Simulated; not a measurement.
# Phonons of ThGe

Level of theory: DFT, PBEsol, scalar-relativistic, no spin polarisation; plane waves to 420 eV with PAW datasets, Gaussian smearing of 0.15 eV. The datasets are the program's generated set soft_2.

```
Th Ge
1.0
     0.00000    3.00650    3.00650
     3.00650    0.00000    3.00650
     3.00650    3.00650    0.00000
Th Ge
1 1
Direct
  0.50000 0.50000 0.50000
  0.00000 0.00000 0.00000
```

The chain of runs began from a cell as deposited in COD, expanded in volume.

Force constants come from finite displacements in a 2×2×2 supercell (the unit cell's 10×10×10 k-mesh, folded to it); the long-range dipole term is not included. Points in reciprocal vectors of this cell: Γ = (0.000, 0.000, 0.000), X = (0.500, 0.000, 0.500), U = (0.625, 0.250, 0.625), K = (0.375, 0.375, 0.750), L = (0.500, 0.500, 0.500), W = (0.500, 0.250, 0.750).

Task: Is the structure dynamically stable along this path, and where does the spectrum end?

Result: Yes: no branch is imaginary beyond numerical noise. The highest frequency is 181 cm⁻¹, at L. Points that don't fit the supercell are interpolated.

Frequencies at the named points (cm⁻¹, imaginary ones negative):
```
point               ω (cm⁻¹)
    Γ      0 0 0 160 160 160
    X   66 66 80 164 164 172
    U   80 82 94 159 167 174
    K   80 82 94 159 167 174
    L  94 94 128 156 156 181
    W  80 80 101 154 172 172
```

Task: What does the harmonic approximation give for the vibrational free energy, entropy and heat capacity?

Result: Zero-point energy 23.2 meV/atom.
```csv
T (K),F_vib (meV/atom),S (J/K per mole of atoms),C_V (J/K per mole of atoms)
100,17.2,15.3,18.9
200,-7.0,30.2,23.2
300,-43.6,39.8,24.1
400,-88.6,46.8,24.5
500,-140.0,52.3,24.6
600,-196.6,56.8,24.7
700,-257.5,60.6,24.8
800,-322.0,63.9,24.8
900,-389.8,66.8,24.8
1000,-460.4,69.4,24.9
```

The highest mode, 181 cm⁻¹, is worth 260 K. At 300 K the heat capacity has reached 97 % of the classical limit 3R = 24.9 J/K per mole of atoms, since all modes lie under k_BT.

The crystal is a metal or nearly so; low and unstable modes depend on mesh and smearing.

Cost: 75 s on 4 threads of Arm Neoverse V1 (shared host), peak memory 1.9 GiB.

No spin–orbit coupling, a notable omission for heavy elements.
